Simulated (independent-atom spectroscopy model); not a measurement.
**Angle-resolved photoemission from 4.5 nm In₂O₃ on InP**

Calculated: angle-resolved photoelectron peak ratio of a uniform film on a substrate, with effective attenuation lengths from TPP-2M inelastic mean free paths (nominal band gaps) corrected for elastic scattering by the single-scattering albedo, Dirac-Hartree-Slater cross sections, magic-angle geometry in the dipole approximation. Angles are from the surface normal. Film In₂O₃ (6.84 g/cm³) on InP (4.81 g/cm³), photon energy 1253.6 eV, peaks O 1s (film) and P 2s (substrate).

Attenuation lengths: 1.15 nm for the film peak in the film, 1.58 nm for the substrate peak in the film and 2.01 nm in the substrate.

The ratio is R = R∞·[1 − exp(−d/(L_f cos θ))]/exp(−d/(L_s cos θ)), with L_f and L_s the first two lengths and R∞ = 3.440 the ratio of the bulk signals, which holds the third.

```tsv
emission angle (°)	film/substrate ratio
0	58.0
10	60.7
20	70.0
30	91.0
40	140
45	192
50	287
```
